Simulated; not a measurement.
GeS in space group Pnma (No. 62; Ge on 4c, S on 4c) under volume change, r²SCAN (plane waves, PAW), shape and atoms relaxed at each volume.

```csv
V (Å³/atom),E − E(relaxed) (meV/atom),P (GPa)
19.915,15.0,2.82
20.572,6.0,1.61
21.228,1.4,0.70
21.885,0.0,0.00
22.541,1.1,-0.52
23.198,4.0,-0.87
23.854,8.1,-1.12
```

Q: What does a third-order Birch–Murnaghan fit give for V₀, B₀ and B′?

A: V₀ = 21.89 Å³/atom, B₀ = 19.8 GPa, B′ = 9.1.

The r²SCAN relaxation kept the symmetry of its start. The volume moved by 57 % from the start of the relaxation.

Potentials: the later of the program's two PAW sets.
